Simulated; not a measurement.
Ga₂O₃:
```
CELL_PARAMETERS angstrom
      3.03105     0.00000     0.00000
     -1.51553     2.62497     0.00000
      0.00000     0.00000    35.00000
ATOMIC_POSITIONS crystal
  O  0.66667 0.33333 0.43639
  Ga 0.00000 0.00000 0.45571
  O  0.00000 0.00000 0.50646
  Ga 0.33333 0.66667 0.54348
  O  0.66667 0.33333 0.56361
```
Free-standing layer in the xy plane with vacuum along z and no interaction between images.

In-plane strain on the r²SCAN+D4-relaxed layer, atoms relaxed; plane-wave PAW r²SCAN+D4. Band edges on the k-mesh, from the upper vacuum level. Strained cells keep their symmetry and size, so buckling under compression is not allowed; words on stability below refer to the unstrained layer.

```
strain x / y (%)  ΔE (meV/atom)  tension xx (N/m)  tension yy (N/m)  thickness (Å)  VBM (eV)  CBM (eV)
----------------  -------------  ----------------  ----------------  -------------  --------  --------
-4 / -4                    51.7            -14.02            -14.02           4.61     -9.38     -6.93
-2 / -2                     ___               ___               ___            ___       ___       ___
-1 / 0                      0.9             -1.93             -1.19           4.47     -9.00     -6.86
0 / 0                       0.0              0.00              0.00           4.45     -8.93     -6.86
1 / 0                       0.9              1.80              1.15           4.43     -8.86     -6.86
2 / 2                       ___               ___               ___            ___       ___       ___
4 / 4                      44.8             10.43             10.43           4.31     -8.42     -6.92
```

Problem. Fill in the missing entries.

Solution. 
- 2 / 2, ΔE (meV/atom): 11.6
- 2 / 2, tension xx (N/m): 5.64
- 2 / 2, tension yy (N/m): 5.64
- 2 / 2, thickness (Å): 4.38
- 2 / 2, VBM (eV): -8.66
- 2 / 2, CBM (eV): -6.88
- -2 / -2, ΔE (meV/atom): 12.5
- -2 / -2, tension xx (N/m): -6.53
- -2 / -2, tension yy (N/m): -6.53
- -2 / -2, thickness (Å): 4.53
- -2 / -2, VBM (eV): -9.21
- -2 / -2, CBM (eV): -6.87

Space group P3m1 (polar In2Se3 (zinc-blende-like)-type). The layer was typed in or built on a layer type; whether it exists free-standing was not checked. The r²SCAN+D4 relaxation kept the symmetry of its start; its stability against distortions is not shown here. Scalar-relativistic: spin–orbit coupling is off unless named, which matters more the heavier the elements.

Potentials: the later of the program's two PAW sets.

Edges and masses are those of Kohn–Sham bands, whose gap is no quasiparticle gap.
